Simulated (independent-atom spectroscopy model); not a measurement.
**X-ray reflectivity of Ni / SiC**

Calculated: specular X-ray reflectivity by Parratt recursion with Névot-Croce roughness and Henke factors; no beam divergence or background; θ is the grazing angle of incidence, not 2θ. Photon energy 8047.8 eV; layers from the top.

| layer | density (g/cm³) | thickness (nm) | roughness of its top (nm) |
| --- | --- | --- | --- |
| Ni | 7.59 | 2.62 | 0.46 |
| SiC | 3.21 | substrate | 0.39 |

(θ (°), log₁₀ R): (0.100, -0.01), (0.150, -0.01), (0.200, -0.02), (0.250, -0.04), (0.300, -0.63), (0.350, -0.92), (0.400, -1.13), (0.450, -1.31), (0.500, -1.46), (0.550, -1.60), (0.600, -1.72), (0.650, -1.85), (0.700, -1.97), (0.750, -2.08), (0.800, -2.20), (0.850, -2.32), (0.900, -2.44), (0.950, -2.56), (1.000, -2.68), (1.050, -2.80), (1.100, -2.93), (1.150, -3.07), (1.200, -3.21), (1.250, -3.36), (1.300, -3.51), (1.350, -3.68), (1.400, -3.86), (1.450, -4.05), (1.500, -4.25), (1.550, -4.47), (1.600, -4.71), (1.650, -4.95), (1.700, -5.14), (1.750, -5.24), (1.800, -5.23), (1.850, -5.16), (1.900, -5.09), (1.950, -5.02), (2.000, -4.97), (2.050, -4.94), (2.100, -4.93), (2.150, -4.93), (2.200, -4.94), (2.250, -4.96), (2.300, -4.99), (2.350, -5.03), (2.400, -5.08), (2.450, -5.13), (2.500, -5.20), (2.550, -5.27), (2.600, -5.35), (2.650, -5.44), (2.700, -5.53), (2.750, -5.63), (2.800, -5.75), (2.850, -5.87), (2.900, -6.00), (2.950, -6.14), (3.000, -6.30), (3.050, -6.48)

The reflectivity stays below one half from 0.3° on. Away from its ends the grid shows 1 minimum deeper than 0.02 in log₁₀ R, and log₁₀ R is -6.5 at 3.05°.
